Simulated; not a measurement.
NiSb:
```yaml
crystal:
  lattice:
    - [3.97409, 0.00000, 0.00000]
    - [-1.98704, 3.44166, 0.00000]
    - [0.00000, 0.00000, 5.15950]
  atoms:
    - { symbol: Ni, position: [0.00000, 0.00000, 0.00000] }
    - { symbol: Ni, position: [0.00000, 0.00000, 0.50000] }
    - { symbol: Sb, position: [0.33333, 0.66667, 0.25000] }
    - { symbol: Sb, position: [0.66667, 0.33333, 0.75000] }
```

Relaxed with PBE in a plane-wave PAW code. Indices refer to the conventional cell of P6_3/mmc, a = b = 3.9741 Å, c = 5.1595 Å, α = β = 90.00°, γ = 120.00°.

Simulate the powder diffraction pattern (Cu Kα, λ = 1.54184 Å; lines above 1 %) up to 2θ = 90°.

Simulated powder pattern, Cu Kα, λ = 1.54184 Å (kinematic, ideal powder, no thermal factors, no anomalous dispersion; the 30 strongest lines at most, above 1 %, up to 2θ = 90°):

```csv
2θ (°),d (Å),I/Imax (%),hkl
31.24,2.863,100,(1 0 -1 1)
34.78,2.580,3.5,(0002)
43.86,2.064,56,(1 0 -1 2)
45.66,1.987,54,(1 1 -2 0)
56.36,1.632,18,(2 0 -2 1)
58.64,1.574,4.9,(1 1 -2 2)
60.15,1.538,15,(1 0 -1 3)
65.17,1.432,16,(2 0 -2 2)
73.41,1.290,4.2,(0004)
75.35,1.261,15,(2 1 -3 1)
78.65,1.216,6.8,(2 0 -2 3)
83.17,1.162,16,(2 1 -3 2)
84.44,1.147,8.6,(3 0 -3 0)
```

The cell was relaxed with PBE under the symmetry of its start. No spin polarisation was allowed. Spin–orbit coupling is left out wherever it is not named.

Potentials: the later of the program's two PAW sets.
